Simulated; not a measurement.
## Scan of one atom of the cell for hypothetical CeO2 (CdI2 type)

Relaxed hypothetical CeO2 (CdI2 type):

```yaml
crystal:
  lattice:
    - [3.56734, 0.00000, 0.00000]
    - [-1.78367, 3.08941, 0.00000]
    - [0.00000, 0.00000, 4.33426]
  atoms:
    - { symbol: Ce, position: [0.00000, 0.00000, 0.00000] }
    - { symbol: O, position: [0.33333, 0.66667, 0.20613] }
    - { symbol: O, position: [0.66667, 0.33333, 0.79387] }
```

Scan: atom 3 (O, nearest neighbour Ce at 2.245 Å; its periodic images, 3.6 Å or more away, move with it) is displaced along Cartesian [110], direction (0.707, 0.707, 0.000) in Cartesian axes, by s. The other atoms stay.

Method: PBEsol-D3(BJ) (plane waves to 420 eV, PAW, scalar-relativistic). k mesh 9×9×6 (Γ-centred), Fermi-Dirac smearing 0.05 eV. Energies are smeared free energies. Stress and pressure are positive under compression. F∥ is the force on the atom along that direction. F⊥ is the part of the force across the line. CeO2 is run without spin polarisation. CeO2 was placed on the CdI2 prototype; in this space group it isn't among the measured cells at hand, so it is a hypothetical phase, unless it forms under other conditions; the measured ambient cells at hand have space group No. 225. CeO2 was relaxed with its symmetry unable to fall. The filling of the f shell was not checked against other fillings, so treat energies with care. ΔE is measured from the undisplaced structure.

```tsv
s (Å)	ΔE (eV/cell)	P (GPa)	|F⊥| (eV/Å)	F∥ (eV/Å)
-0.220	0.1464	2.05	0.426	1.390
-0.176	0.0922	1.29	0.267	1.078
-0.132	0.0512	0.71	0.147	0.789
-0.088	0.0225	0.31	0.064	0.516
-0.044	0.0056	0.08	0.015	0.254
0.000	0.0000	0.00	0.001	0.000
0.044	0.0055	0.08	0.015	-0.250
0.088	0.0220	0.29	0.061	-0.499
0.132	0.0494	0.65	0.139	-0.747
0.176	0.0877	1.13	0.246	-0.995
0.220	0.1370	1.73	0.383	-1.244
```

Read from the data:

```
Item                                                                                                                                                 Result
--------------------------------------------------------  -------------------------------------------------------------------------------------------------
Energy at s = 0.220 Å                                                                                                                        137.0 meV/cell
Force along the line at s = -0.220 Å                                                                                                              1.39 eV/Å
Symmetry of the curve                                                                                   not even: the negative side lies higher at ±0.220 Å
Shape of the curve                                                                           a single well with its minimum at or next to zero displacement
Force constant k = d²E/ds² at s = 0 (finite differences)                                                                                         5.73 eV/Å²
Harmonic estimate at the end of the scan                  ½ks² = 138.6 meV/cell against the computed 137.0 meV/cell, so the well is close to harmonic there
```

(A displaced cell: forces are minus the slopes of the energy, force constants its curvatures, and phonons follow from these.)
